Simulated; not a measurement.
**Notes on Sc$_{3}$FeC$_{4}$**

```yaml
crystal:
  lattice:
    - [0.00000, 4.42083, 0.00000]
    - [3.39890, 0.00000, 0.00000]
    - [1.69945, 2.21041, -6.10182]
  atoms:
    - { symbol: Fe, position: [0.00000, 0.50000, 0.00000] }
    - { symbol: Sc, position: [0.50000, 0.00000, 0.00000] }
    - { symbol: Sc, position: [0.81111, 0.81111, 0.37778] }
    - { symbol: Sc, position: [0.18889, 0.18889, 0.62222] }
    - { symbol: C, position: [0.45980, 0.62520, 0.74960] }
    - { symbol: C, position: [0.79060, 0.62520, 0.74960] }
    - { symbol: C, position: [0.54020, 0.37480, 0.25040] }
    - { symbol: C, position: [0.20940, 0.37480, 0.25040] }
```

The numbers come from plane-wave PAW DFT: PBEsol, no spin polarisation, 420 eV, 7×7×7 Γ-centred k points, gaussian occupations (width 0.235 eV). Nothing was relaxed.

(1) Is the cell too large or too small?

(2) Which atom feels the largest force, and which way?

(3) Describe some of the short contacts.

(4) What happens at the Fermi level?

(5) What is the formation energy?

Origin: a database entry at a rescaled volume. Caveats: no spin polarisation, so a magnetic state may lie lower; atoms or cell far from equilibrium; wide smearing.

## Answers

(1) The pressure is -11.3 GPa (compression positive), so with the atoms held at these fractions the cell would first shrink. The principal stresses -14.2, -11.2, -8.6 GPa differ, so its shape would change too.

(2) The largest is on C6 (and as large on other atoms): 0.40 eV/Å, components (0.00, -0.27, -0.30). It makes 48° with the line to a nearest neighbour, C5 at 1.46 Å.

(3) C–C at 1.46 Å: least valence density 1.74 e/Å³ and ELF 0.88 there. Fe–C at 2.13 Å: least valence density 0.55 e/Å³ and ELF 0.29 there. Sc–C at 2.38 Å: least valence density 0.32 e/Å³ and ELF 0.20 there. These are pseudo-fields; inside the PAW spheres they differ from the all-electron ones.

(4) It is a metal, with about 3.8 states/eV a cell as the mean within 0.25 eV of the Fermi level, mostly Fe d (49 %), Sc d (24 %) and C p (24 %).

(5) -0.49 eV an atom against the elements' usual phases (free molecules for gases, crystals otherwise, with no correction for O₂ or N₂), so it is bound against them; other compounds may still compete. Relaxing would lower it.

The run behind this (8 atoms in its input) took 99 s (wall time) on one thread (processor not recorded). The program was a development build.
